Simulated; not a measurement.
A starting guess for CdSiN2:

```
CELL_PARAMETERS angstrom
      1.56888     0.90579     5.19487
     -1.56888     0.90579     5.19487
      0.00000    -1.81159     5.19487
ATOMIC_POSITIONS crystal
  Cd 0.00000 0.00000 0.00000
  Si 0.50000 0.50000 0.50000
  N  0.75853 0.75853 0.75853
  N  0.24147 0.24147 0.24147
```

Q: What pressure and largest force component does DFT-PBE with PAW potentials find here?

A: -11.2 GPa and 3.63 eV/Å.

Q: Cell and atoms are relaxed under the start's symmetry. What changes?

A: The volume shrinks by 7.5 % and the energy changes by -358 meV/atom; space group R-3m. Structure at the end of this first relaxation, on a coarse k-mesh:
```
CELL_PARAMETERS angstrom
      1.46075     0.84337     5.54081
     -1.46075     0.84337     5.54081
      0.00000    -1.68673     5.54081
ATOMIC_POSITIONS crystal
  Cd 0.00000 0.00000 0.00000
  Si 0.50000 0.50000 0.50000
  N  0.77444 0.77444 0.77444
  N  0.22556 0.22556 0.22556
```

The start of the workflow was typed in or built on a structure type; neither database checked (COD, Materials Project) lists it. Its standing as an ambient phase is unchecked. The cell was relaxed with PBE under the symmetry of its start; whether a distortion lowers the energy is not shown.

Potentials: the later of the program's two PAW sets.
